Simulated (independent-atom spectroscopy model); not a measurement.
# CaF₂: X-ray fluorescence

Material: CaF₂, density 3.18 g/cm³ (nominal value). Calculated with the Sherman equation for a thick sample under monochromatic light: primary fluorescence only, ideal detector. Only a fixed set of main lines is modelled (Kα, Kβ; from Sc Lℓ, Lη, Lα, Lβ1-4,6,15, Lγ1-3; from Gd Mα and Mβ, which are rough), and Siegbahn partners within 80 eV are merged at their weighted mean. Lines under 1 keV or 0.3 % are left out.

Conditions: 59.54 keV photons, incidence 45°, take-off 45° from the surface.

```tsv
energy (keV)	assignment	relative intensity	depth (μm)
3.690	Ca Kα1,2	100.0	14
4.013	Ca Kβ1,3	15.9	18
```

The depth is the 1/e sampling depth of each line in this geometry.

No peak is listed for F: its lines are not excited, lie outside the range or fall under the cut.
